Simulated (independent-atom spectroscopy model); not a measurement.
# Angle-resolved photoemission from 1.1 nm SnO₂ on Si

Calculated: angle-resolved photoelectron peak ratio of a uniform film on a substrate, with effective attenuation lengths from TPP-2M inelastic mean free paths (nominal band gaps) corrected for elastic scattering by the single-scattering albedo, Dirac-Hartree-Slater cross sections, magic-angle geometry in the dipole approximation. Angles are from the surface normal. Film SnO₂ (6.34 g/cm³) on Si (2.33 g/cm³), photon energy 5414.7 eV, peaks Sn 2p3/2 (film) and Si 1s (substrate).

Attenuation lengths: 2.13 nm for the film peak in the film, 4.58 nm for the substrate peak in the film and 6.42 nm in the substrate.

The ratio is R = R∞·[1 − exp(−d/(L_f cos θ))]/exp(−d/(L_s cos θ)), with L_f and L_s the first two lengths and R∞ = 1.120 the ratio of the bulk signals, which holds the third.

| emission angle (°) | film/substrate ratio |
| --- | --- |
| 0 | 0.574 |
| 10 | 0.582 |
| 20 | 0.611 |
| 30 | 0.663 |
| 40 | 0.750 |
| 45 | 0.814 |
| 50 | 0.898 |
| 55 | 1.01 |
